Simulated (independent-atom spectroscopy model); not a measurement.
## BaSrYBiO₆: electron backscattering and penetration

Material: BaSrYBiO₆, density 6.337 g/cm³ (from a DFT-relaxed cell). Monte Carlo simulation with 6000 electron tracks, free-atom Dirac elastic cross sections and the Joy-Luo stopping power; no straggling, secondaries or channelling.

Input settings:

```yaml
task: "sem"
elements: ["Ba", "Sr", "Y", "Bi", "O"]
counts: [1, 1, 1, 1, 6]
density: 6.337   # g/cm^3
beam_energy: [20, 30, 50]   # keV
tilt: 30   # deg
```

Beam tilt 30° from the normal.

```csv
beam (keV),backscatter coefficient,mean exit energy / beam energy,depth holding 99 % of tracks (nm),median deposition depth (nm),radius holding 90 % of exits (nm)
20,0.42,0.75,1500,430,800
30,0.44,0.75,2800,810,1600
50,0.45,0.76,6500,1900,3700
```

Run: 2.4 s of CPU time on 1 thread of Intel(R) Xeon(R) Processor @ 2.60GHz (shared host), peak memory 0.87 GiB.
